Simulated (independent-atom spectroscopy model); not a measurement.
Simulated: specular X-ray reflectivity by Parratt recursion with Névot-Croce roughness and Henke factors; no beam divergence or background; θ is the grazing angle of incidence, not 2θ. Photon energy 8047.8 eV (λ = 1.5406 Å).

**Question.** A film of Fe lies on SiO₂ (density 2.2 g/cm³, roughness 0.14 nm). What thickness, density and surface roughness give this curve?

(θ (°), log₁₀ R): (0.100, -0.03), (0.150, -0.05), (0.200, -0.08), (0.250, -0.13), (0.300, -0.20), (0.350, -0.31), (0.400, -0.48), (0.450, -0.77), (0.500, -1.22), (0.550, -1.94), (0.600, -2.93), (0.650, -2.35), (0.700, -2.09), (0.750, -2.06), (0.800, -2.19), (0.850, -2.44), (0.900, -2.85), (0.950, -3.60), (1.000, -4.69), (1.050, -3.56), (1.100, -3.22), (1.150, -3.13), (1.200, -3.16), (1.250, -3.31), (1.300, -3.56), (1.350, -3.91), (1.400, -4.26), (1.450, -4.27), (1.500, -4.07), (1.550, -3.95), (1.600, -3.92), (1.650, -3.97), (1.700, -4.08), (1.750, -4.23), (1.800, -4.39), (1.850, -4.49), (1.900, -4.51), (1.950, -4.49), (2.000, -4.48), (2.050, -4.49), (2.100, -4.54), (2.150, -4.60), (2.200, -4.68), (2.250, -4.75), (2.300, -4.80), (2.350, -4.83), (2.400, -4.86), (2.450, -4.88), (2.500, -4.91), (2.550, -4.95), (2.600, -5.00), (2.650, -5.04), (2.700, -5.08), (2.750, -5.12), (2.800, -5.15), (2.850, -5.19), (2.900, -5.22), (2.950, -5.25), (3.000, -5.28), (3.050, -5.32)

**Answer.** The curve was made with thickness 9.68 nm, density 7.79 g/cm³ and roughness 0.85 nm. In a fit the fringe spacing fixes the thickness, the fringe contrast, and the critical angle where the film's is the higher one, the density, and the decay at high angle the roughness. Three successive clear minima on this grid, from 1° to 1.9°, give λ/(2Δsin θ) ≈ 9.8 nm without a refraction correction.
